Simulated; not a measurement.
HgO in space group P3_121 (No. 152; Hg on 3b, O on 3a) under volume change, DFT-LDA with PAW potentials, shape and atoms relaxed at each volume.

| V (Å³/atom) | E − E(relaxed) (meV/atom) | P (GPa) |
|---|---|---|
| 14.036 | 25.0 | 6.64 |
| 14.498 | 10.0 | 3.84 |
| 14.961 | 2.2 | 1.66 |
| 15.424 | 0.0 | 0.01 |
| 15.887 | ? | ? |
| 16.349 | 7.0 | -2.22 |
| 16.812 | ? | ? |

Question: What belongs in the gaps?

Answer: 
- 15.887, E − E(relaxed) (meV/atom): 1.9
- 15.887, P (GPa): -1.28
- 16.812, E − E(relaxed) (meV/atom): 14.5
- 16.812, P (GPa): -2.92

Question: What does a third-order Birch–Murnaghan fit give for V₀, B₀ and B′?

Answer: V₀ = 15.42 Å³/atom, B₀ = 48.6 GPa, B′ = 8.1.

The first step of the workflow began from a Materials Project structure, measured or hypothetical; the Crystallography Open Database copy checked does not list it. COD files the formula under space group No. 44, 62, so this cell is another polymorph or a model. Its standing as an ambient phase is unchecked. Symmetry was held in the LDA relaxation; phonons on a q-mesh show no instability. A crystal of weakly bound chains computed without a dispersion correction: the cell and the soft elastic constants depend strongly on that. Scalar-relativistic: spin–orbit coupling is off unless named, which matters more the heavier the elements.

Potentials: the later of the program's two PAW sets.
